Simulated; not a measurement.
BaSrI₄ (P4/mmm) from a database structure, relaxed with r2SCAN, was run in a plane-wave code under altered settings. All numbers are computed, without spin polarisation but where a row says otherwise.

```xyz
6
Lattice="5.7797 0.0000 0.0000 0.0000 5.7797 0.0000 0.0000 0.0000 8.2045" Properties=species:S:1:pos:R:3 pbc="T T T"
Ba    2.8898    2.8898    0.0000
Sr    0.0000    0.0000    4.1023
I     0.0000    2.8898    2.1130
I     2.8898    0.0000    2.1130
I     0.0000    2.8898    6.0915
I     2.8898    0.0000    6.0915
```

The base run's other keys:
```yaml
kpoints:
  mp_grid: { grid: [2, 2, 2] }
hamiltonian:
  xc: hse06
scf:
  occupations: { method: fixed }
  n_extra_bands: 5
```

It takes 14 iterations with 5407 plane waves at 420 eV and 6 k points, and leaves a mean stress of +0.03 GPa. The gap over this mesh is 4.005 eV. It ran on 4 threads of Intel(R) Xeon(R) Processor @ 2.50GHz (Skylake/Cascade Lake) (shared host).

Outcomes, with energy and stress as changes against the base:
```csv
setting,outcome,ΔF (meV/atom),Δ mean stress (GPa),gap on the mesh (eV),iterations,wall time
"PBE hybrid, exx coeff 0.2, unscreened",converged,–,0.0,4.387,14,2.1 min
"kpoints.mp_grid.grid: [5, 5, 5]",cut off,–,–,–,3,2.7 min
```
A dash marks a value that wasn't obtained or can't be compared. «Cut off» means the job's short time limit, which needn't be the setting's fault. Stress is positive in compression. The base took 110 s. The base's mesh is coarse for a hybrid, so its own values aren't converged.

- PBE hybrid, exx coeff 0.2, unscreened. That is 20 % exact exchange, at all ranges, against HSE06's 25 % screened at 0.208 1/Å. The mean stress moves by 0.0 GPa and the gap on the mesh by +0.382 eV (to 4.387). Totals of different functionals aren't comparable.
- kpoints.mp_grid.grid: [5, 5, 5]. It was cut off at its time limit, after 3 iterations (the base needs 14).

Spin-orbit coupling is left out, which matters wherever the heavy atoms make up the band edges.

The program warns that its thresholds are loose for a hybrid's stress.

The meshes of the hybrids are coarse, so their gaps aren't converged to the digits shown.
